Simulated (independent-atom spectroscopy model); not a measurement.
Calculated thin-foil intensities (RBEB ionisation, xraylib yields and rates) for an ideal detector. Only a fixed set of main lines is modelled (Kα, Kβ; from Sc Lℓ, Lη, Lα, Lβ1-4,6,15, Lγ1-3; from Gd Mα and Mβ, which are rough), and Siegbahn partners within 80 eV are merged at their weighted mean. Lines under 0.5 % are left out. Conditions: 200 keV beam, spectrum up to 20 keV.

Q: Every element of the compound shows at least one peak. Which elements are present, and in what ratio?

| energy (keV) | relative intensity |
| --- | --- |
| 1.254 | 20.2 |
| 2.253 | 1.1 |
| 2.558 | 28.5 |
| 2.683 | 10.3 |
| 2.755 | 2.4 |
| 2.836 | 1.6 |
| 2.965 | 0.58 |
| 4.453 | 4.0 |
| 4.929 | 1.2 |
| 5.031 | 100.0 |
| 5.489 | 44.1 |
| 5.497 | 6.7 |
| 5.593 | 10.1 |
| 5.660 | 0.90 |
| 5.851 | 16.4 |
| 6.327 | 7.4 |
| 6.610 | 4.0 |
| 19.150 | 3.8 |
| 19.279 | 7.3 |

In this model the signal per atom, relative to the largest, is 0.711 for the peak at 1.254, 1.00 for the peak at 2.558, 0.878 for the peak at 5.031.

A: Pr₄MgRu. Assignments: 1.254 Mg Kα1,2, 2.253 Ru Lℓ, 2.558 Ru Lα1,2, 2.683 Ru Lβ1, 2.755 Ru Lβ3,4, 2.836 Ru Lβ2,15, 2.965 Ru Lγ1, 4.453 Pr Lℓ, 4.929 Pr Lη, 5.031 Pr Lα1,2, 5.489 Pr Lβ1, 5.497 Pr Lβ4, 5.593 Pr Lβ3, 5.660 Pr Lβ6, 5.851 Pr Lβ2,15, 6.327 Pr Lγ1, 6.610 Pr Lγ2,3, 19.150 Ru Kα2, 19.279 Ru Kα1. Intensity over signal per atom gives Mg 20.2/0.711 ≈ 28, Ru 28.5/1.00 ≈ 28, Pr 100.0/0.878 ≈ 110, in the ratio 1 : 1 : 4.
